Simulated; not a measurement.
Input, command and steps of a relaxation.

```yaml
crystal:
  lattice:
    - [4.4335078257, 0.0, 0.0]
    - [-2.2167539128, -3.8395304049, 0.0]
    - [0.0, 0.0, -5.4665949368]
  atoms:
    - { symbol: Ir, position: [0.3333333333, 0.6666666667, 0.25] }
    - { symbol: Ir, position: [0.3333333333, 0.6666666667, 0.75] }
    - { symbol: Ir, position: [0.6666666667, 0.3333333333, 0.25] }
    - { symbol: Hf, position: [0.6666666667, 0.3333333333, 0.75] }
    - { symbol: Ir, position: [0.0, 0.0, 0.5] }
    - { symbol: Ir, position: [0.0, 0.0, 0.0] }
basis:
  ecutwfc: 420
kpoints:
  mp_grid: { grid: [12, 12, 6] }
hamiltonian:
  xc: pbesol
scf:
  occupations: { method: gaussian, width: 0.1 }
output:
  forces: true
  stress: true
  eigenvalues: true
relax:
  adjacent_minimum: "off"
  f_tol: 0.015
  max_steps: 60
  cell: { stress_tol: 0.15 }
```

```bash
dft run input.yaml --threads 1 --pin off --max-ram 2560MiB --backend cpu --events-out ev --progress --plain --runs-dir out
```

Computed with an electronic-structure code, DFT PBEsol, scalar-relativistic, plane waves, PAW.

Of 6 frames 6 are shown, positions in Å and forces in eV/Å; the SCF threshold varies from step to step. Steps run on the plane waves of an earlier cell, with a Pulay correction in the pressure. The basis is chosen afresh for the last frame, the zero of the energies, and at times for earlier ones too; energy and pressure step there, also at an unchanged geometry. The mark taken_back stands on steps that the optimiser undid.

```xyz
6
Lattice="4.4335 0.0000 0.0000 -2.2168 -3.8395 0.0000 0.0000 0.0000 -5.4666" Properties=species:S:1:pos:R:3:forces:R:3 pbc="T T T" step=1 free_energy_over_end_meV_per_atom=15.12 pressure_GPa=-6.18
Ir    0.0000   -2.5597   -1.3666    0.0000    0.0000    0.0000
Ir    0.0000   -2.5597   -4.0999    0.0000    0.0000    0.0000
Ir    2.2168   -1.2798   -1.3666    0.0000    0.0000    0.0000
Hf    2.2168   -1.2798   -4.0999    0.0000    0.0000    0.0000
Ir    0.0000    0.0000   -2.7333    0.0000    0.0000    0.8768
Ir    0.0000    0.0000    0.0000    0.0000    0.0000   -0.8768
6
Lattice="4.3562 0.0000 0.0000 -2.1781 -3.7726 0.0000 0.0000 0.0000 -5.2605" Properties=species:S:1:pos:R:3:forces:R:3 pbc="T T T" step=2 free_energy_over_end_meV_per_atom=57.35 pressure_GPa=19.23 taken_back
Ir    0.0000   -2.5151   -1.3151    0.0000    0.0000    0.0000
Ir    0.0000   -2.5151   -3.9454    0.0000    0.0000    0.0000
Ir    2.1781   -1.2575   -1.3151    0.0000    0.0000    0.0000
Hf    2.1781   -1.2575   -3.9454    0.0000    0.0000    0.0000
Ir    0.0000    0.0000   -2.5455    0.0000    0.0000   -1.5159
Ir    0.0000    0.0000   -0.0848    0.0000    0.0000    1.5159
6
Lattice="4.4112 0.0000 0.0000 -2.2056 -3.8202 0.0000 0.0000 0.0000 -5.4188" Properties=species:S:1:pos:R:3:forces:R:3 pbc="T T T" step=3 free_energy_over_end_meV_per_atom=1.38 pressure_GPa=-0.76
Ir    0.0000   -2.5468   -1.3547    0.0000    0.0000    0.0000
Ir    0.0000   -2.5468   -4.0641    0.0000    0.0000    0.0000
Ir    2.2056   -1.2734   -1.3547    0.0000    0.0000    0.0000
Hf    2.2056   -1.2734   -4.0641    0.0000    0.0000    0.0000
Ir    0.0000    0.0000   -2.6782    0.0000    0.0000    0.3873
Ir    0.0000    0.0000   -0.0312    0.0000    0.0000   -0.3873
6
Lattice="4.4068 0.0000 0.0000 -2.2034 -3.8164 0.0000 0.0000 0.0000 -5.4248" Properties=species:S:1:pos:R:3:forces:R:3 pbc="T T T" step=4 free_energy_over_end_meV_per_atom=-0.11 pressure_GPa=-0.14
Ir    0.0000   -2.5442   -1.3562    0.0000    0.0000    0.0000
Ir    0.0000   -2.5442   -4.0686    0.0000    0.0000    0.0000
Ir    2.2034   -1.2721   -1.3562    0.0000    0.0000    0.0000
Hf    2.2034   -1.2721   -4.0686    0.0000    0.0000    0.0000
Ir    0.0000    0.0000   -2.6563    0.0000    0.0000   -0.0297
Ir    0.0000    0.0000   -0.0561    0.0000    0.0000    0.0297
6
Lattice="4.4069 0.0000 0.0000 -2.2035 -3.8165 0.0000 0.0000 0.0000 -5.4207" Properties=species:S:1:pos:R:3:forces:R:3 pbc="T T T" step=5 free_energy_over_end_meV_per_atom=-0.14 pressure_GPa=0.01
Ir    0.0000   -2.5444   -1.3552    0.0000    0.0000    0.0000
Ir    0.0000   -2.5444   -4.0655    0.0000    0.0000    0.0000
Ir    2.2035   -1.2722   -1.3552    0.0000    0.0000    0.0000
Hf    2.2035   -1.2722   -4.0655    0.0000    0.0000    0.0000
Ir    0.0000    0.0000   -2.6566    0.0000    0.0000    0.0008
Ir    0.0000    0.0000   -0.0537    0.0000    0.0000   -0.0008
6
Lattice="4.4069 0.0000 0.0000 -2.2035 -3.8165 0.0000 0.0000 0.0000 -5.4207" Properties=species:S:1:pos:R:3:forces:R:3 pbc="T T T" step=6 free_energy_over_end_meV_per_atom=0.00 pressure_GPa=0.02
Ir    0.0000   -2.5444   -1.3552    0.0000    0.0000    0.0000
Ir    0.0000   -2.5444   -4.0655    0.0000    0.0000    0.0000
Ir    2.2035   -1.2722   -1.3552    0.0000    0.0000    0.0000
Hf    2.2035   -1.2722   -4.0655    0.0000    0.0000    0.0000
Ir    0.0000    0.0000   -2.6566    0.0000    0.0000    0.0008
Ir    0.0000    0.0000   -0.0537    0.0000    0.0000   -0.0008
```

Time: 4 min on 1 thread of Intel(R) Xeon(R) Platinum 8488C (Sapphire Rapids) (shared host), peak memory 0.67 GiB.

Spin–orbit coupling is left out, which can shift energies with elements as heavy as these.